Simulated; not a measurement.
## Ge2W: vacancy hop by nudged elastic band

The command:

```bash
dft run input.yaml --threads 4 --pin off --max-ram 8192MiB --backend cpu --events-out ev --progress --plain --runs-dir out
```

Input:

```yaml
crystal:
  lattice:
    - [0.0, 6.64259, -4.1e-07]
    - [6.64259, 0.0, -4.1e-07]
    - [3.3212945, 3.3212945, -8.19519441]
  atoms:
    - { symbol: Ge, position: [0.16478346, 0.16681814, 0.16730733] }
    - { symbol: Ge, position: [0.33702695, 0.33512195, 0.33005466] }
    - { symbol: W, position: [0.00061416, 0.00147992, -0.00518702] }
    - { symbol: Ge, position: [0.16505025, 0.16641359, 0.66649631] }
    - { symbol: Ge, position: [0.33185089, 0.3325388, 0.82930306] }
    - { symbol: W, position: [-0.00162749, 0.00613183, 0.50026981] }
    - { symbol: Ge, position: [0.16002229, 0.66563001, 0.16642165] }
    - { symbol: Ge, position: [0.33711338, 0.83315063, 0.33309237] }
    - { symbol: W, position: [0.00241479, 0.50128837, -0.00028146] }
    - { symbol: Ge, position: [0.16738654, 0.66535267, 0.66830812] }
    - { symbol: Ge, position: [0.33743727, 0.82960111, 0.8344731] }
    - { symbol: W, position: [-0.00058513, 0.49907032, 0.49994097] }
    - { symbol: Ge, position: [0.67064222, 0.16398655, 0.16578055] }
    - { symbol: Ge, position: [0.82625548, 0.33336911, 0.3357791] }
    - { symbol: W, position: [0.49647871, 0.00642489, 0.00048333] }
    - { symbol: Ge, position: [0.66206935, 0.16436625, 0.66716583] }
    - { symbol: Ge, position: [0.83827604, 0.3332289, 0.83247452] }
    - { symbol: W, position: [0.50287992, 0.002236, 0.50244932] }
    - { symbol: Ge, position: [0.66769309, 0.66565075, 0.16253245] }
    - { symbol: Ge, position: [0.83001266, 0.83113976, 0.33393868] }
    - { symbol: W, position: [0.49691904, 0.50529927, -0.00236347] }
    - { symbol: Ge, position: [0.8358171, 0.83154131, 0.83149289] }
    - { symbol: W, position: [0.50645137, 0.49979416, 0.49701593] }
kpoints:
  mp_grid: { grid: [2, 2, 2] }
magnetization:
  spin_polarized: false
scf:
  occupations: { method: fermi_dirac, width: 0.05 }
hamiltonian:
  pseudopotentials: { kind: paw }
  xc: pbe
basis:
  ecutwfc: 420
neb:
  images: 5
  relax_end_points: true
  climbing: true
  f_tol: 0.1
  max_iterations: 40
  order_check: false
  final_atoms:
    - { symbol: Ge, position: [0.16478346, 0.16681814, 0.16730733] }
    - { symbol: Ge, position: [0.33702695, 0.33512195, 0.33005466] }
    - { symbol: W, position: [0.00061416, 0.00147992, -0.00518702] }
    - { symbol: Ge, position: [0.16505025, 0.16641359, 0.66649631] }
    - { symbol: Ge, position: [0.33185089, 0.3325388, 0.82930306] }
    - { symbol: W, position: [-0.00162749, 0.00613183, 0.50026981] }
    - { symbol: Ge, position: [0.16002229, 0.66563001, 0.16642165] }
    - { symbol: Ge, position: [0.33711338, 0.83315063, 0.33309237] }
    - { symbol: W, position: [0.00241479, 0.50128837, -0.00028146] }
    - { symbol: Ge, position: [0.16738654, 0.66535267, 0.66830812] }
    - { symbol: Ge, position: [0.33743727, 0.82960111, 0.8344731] }
    - { symbol: W, position: [-0.00058513, 0.49907032, 0.49994097] }
    - { symbol: Ge, position: [0.67064222, 0.16398655, 0.16578055] }
    - { symbol: Ge, position: [0.82625548, 0.33336911, 0.3357791] }
    - { symbol: W, position: [0.49647871, 0.00642489, 0.00048333] }
    - { symbol: Ge, position: [0.66206935, 0.16436625, 0.66716583] }
    - { symbol: Ge, position: [0.66783095, 0.66338208, 0.66390899] }
    - { symbol: W, position: [0.50287992, 0.002236, 0.50244932] }
    - { symbol: Ge, position: [0.66769309, 0.66565075, 0.16253245] }
    - { symbol: Ge, position: [0.83001266, 0.83113976, 0.33393868] }
    - { symbol: W, position: [0.49691904, 0.50529927, -0.00236347] }
    - { symbol: Ge, position: [0.8358171, 0.83154131, 0.83149289] }
    - { symbol: W, position: [0.50645137, 0.49979416, 0.49701593] }
```

Origin of the cell: a database entry, scaled a little.

The cell is 2×2×2 cells of Ge2W with one Ge taken out; atom 17 (Ge) hops into the empty site, 2.73 Å away before the end points are relaxed. All atoms were shaken by about 0.02 Å first.

Output (shortened):

```
Warning: neb: disabling space-group detection — the band's intermediate images generally break the endpoint symmetry, so no spatial operation reduces the k-mesh or symmetrises the density, ex […]
Pseudopotentials: kind: paw
Pseudopotential: Ge, paw, valence charge 14, recommended cutoff 420 eV (normal), Ge.paw
Pseudopotential: W, paw, valence charge 14, recommended cutoff 420 eV (normal), W.paw
Functional definition: PBE
  exchange = pbe_x(kappa = kappa, mu = beta*pi^2/3)
  correlation = pbe_c(beta = beta)
parallel-image band execution: 2 concurrent image workers
NEB image 0
Crystal: 23 atoms, lattice volume = 361.605 Å³
Basis set: ecut = 420 eV, 7059 PW (Γ), exchange–correlation on 90×90×128 points (8 copies of the dense FFT grid, shifted against one another)
Bands: 194, of which v1, the nominal top of the filled ones, is band 161 counted from 1 (160 counted from 0)
[… 6 lines left out …]
Initial density: superposition of atomic densities (neutral atoms: chi_scale 0, normalization atom), corrected by the library's trained network
Functional: x = pbe(κ = 0.804, μ = 0.219515), c = pbe(β = 0.066725)
SCF iter   1: F=—  HF=-147499.566161 eV  Δρ=6.10e-3  dr2=2.57e-1  defer=113
SCF iter   2: F=—  HF=-147499.548197 eV  Δρ=3.48e-3  dr2=9.32e-2  defer=137
SCF iter   3: F=—  HF=-147499.538367 eV  Δρ=5.62e-4  dr2=2.50e-3  defer=137
[… 3 lines left out …]
SCF iter   7: F=—  HF=-147499.537867 eV  Δρ=1.01e-5  dr2=1.26e-6  defer=139
SCF iter   8: F=—  HF=-147499.537868 eV  Δρ=5.31e-6  dr2=1.94e-7  defer=139
SCF iter   9: F=-147499.537867 eV  HF=-147499.537868 eV  Δρ=2.78e-6  dr2=5.66e-8
NEB iter   1: max|band force component| = 9.809e-1 eV/Å  barrier→ = 0.9024 eV  barrier← = 0.9024 eV  Δτ_max = 0.1079 Å  (72 SCF iters)
NEB iter   2: max|band force component| = 6.364e-1 eV/Å  barrier→ = 0.7368 eV  barrier← = 0.7368 eV  Δτ_max = 0.0677 Å  (44 SCF iters)
NEB iter   3: max|band force component| = 9.287e-2 eV/Å  barrier→ = 0.6319 eV  barrier← = 0.6319 eV  CI = image 3  Δτ_max = 0.0122 Å  (40 SCF iters)
NEB iter   4: max|band force component| = 1.005e-1 eV/Å  barrier→ = 0.6279 eV  barrier← = 0.6279 eV  CI = image 3  Δτ_max = 0.0119 Å  (7 SCF iters)
NEB iter   5: max|band force component| = 1.742e-2 eV/Å  barrier→ = 0.6276 eV  barrier← = 0.6276 eV  CI = image 3  Δτ_max = 0.0000 Å  (32 SCF iters)
--- NEB band (7 images, 5 band iterations, 195 SCF iterations, 66 more in tests of the images' electronic states and relaxations of end points) ---
  forward barrier  = 0.627623 eV
  backward barrier = 0.627621 eV
  lagrangian_above_aufbau_ev (what the smearing adds, to first order; not taken off the barriers): saddle image -0.072560 eV, end points -0.029968 and -0.029997 eV
  climbing image's point = of an order that was not read
  energies are F+E_penalty+E_count in eV, relative to image 0
  image     s (Å)  Δ vs image 0  max|band force component| (eV/Å)
      0    0.0000      0.000000                                 —
      1    0.4226      0.195058                          1.380e-2
      2    0.8453      0.500821                          1.740e-2
  *   3    1.2680      0.627623                          5.410e-3
      4    1.6908      0.500790                          1.742e-2
      5    2.1135      0.194998                          1.373e-2
      6    2.5361      0.000002                                 —
```

The converged band:

| image | path over all atoms (Å) | ΔF (eV) | Ge x | y | z (Å) |
| --- | --- | --- | --- | --- | --- |
| 0 | 0.00 | 0.000 | 5.08 | 8.20 | -6.78 |
| 1 | 0.42 | 0.195 | 5.32 | 7.96 | -6.60 |
| 2 | 0.85 | 0.501 | 5.57 | 7.72 | -6.37 |
| 3 | 1.27 | 0.628 | 5.81 | 7.47 | -6.14 |
| 4 | 1.69 | 0.501 | 6.06 | 7.22 | -5.91 |
| 5 | 2.11 | 0.195 | 6.30 | 6.98 | -5.68 |
| 6 | 2.54 | 0.000 | 6.54 | 6.74 | -5.50 |

Highest image (3), forces in eV/Å:

```xyz
23
Lattice="0.000 6.643 0.000 6.643 0.000 0.000 3.321 3.321 -8.195" Properties=species:S:1:pos:R:3:forces:R:3 pbc="T T T" image=3
Ge    1.639    1.636   -1.349    0.002    0.004    0.001
Ge    3.288    3.351   -2.763   -0.004    0.004   -0.003
W    -0.042    0.038   -0.018    0.001    0.000   -0.002
Ge    3.399    3.240   -5.515    0.003   -0.003    0.001
Ge    5.001    4.937   -6.845   -0.005   -0.002    0.000
W     1.686    1.702   -4.088   -0.001    0.002    0.001
Ge    5.013    1.626   -1.322    0.004   -0.004    0.003
Ge    6.662    3.341   -2.737   -0.002   -0.004   -0.001
W     3.364    0.024    0.003    0.002   -0.001   -0.001
Ge    6.621    3.361   -5.435    0.005    0.002    0.000
Ge    8.223    5.058   -6.765   -0.003    0.003   -0.001
W     4.942    1.697   -4.022   -0.002    0.002    0.003
Ge    1.634    5.005   -1.110    0.000    0.000   -0.005
Ge    3.298    6.619   -2.737    0.004    0.002   -0.001
W    -0.027    3.275    0.003    0.001   -0.001   -0.001
Ge    3.278    6.660   -5.435   -0.002   -0.005    0.000
Ge    5.811    7.470   -6.140    0.000    0.000    0.000
W     1.700    4.939   -4.067    0.000    0.000    0.002
Ge    5.003    5.000   -1.349   -0.004   -0.002    0.001
Ge    6.667    6.615   -2.975    0.000    0.000    0.005
W     3.359    3.280   -0.063    0.002   -0.002   -0.003
Ge    8.345    8.280   -6.845    0.002    0.005    0.000
W     4.937    4.953   -4.088   -0.001    0.001    0.001
```

Barrier of this path: 0.63 eV forwards, 0.63 eV backwards, after 5 band iterations.

Caveats: no moments, though an odd count or open d shells may carry them; no spin-orbit coupling, though heavy elements are present; the k mesh is coarse if the cell is a metal; a small cell with a neutral vacancy and no spin, whose shape can make like sites unlike; the cell is held at a rescaled volume, and strain moves barriers; the hop was drawn among near neighbours and need not be the easiest path; few images and a loose tolerance, and neither the top nor the ends were tested for their order.

It ran for 4.7 min on 4 threads of Intel(R) Xeon(R) Platinum 8259CL CPU @ 2.50GHz (Skylake/Cascade Lake), on a shared host, peak memory 3 GiB, from the program's own first density.
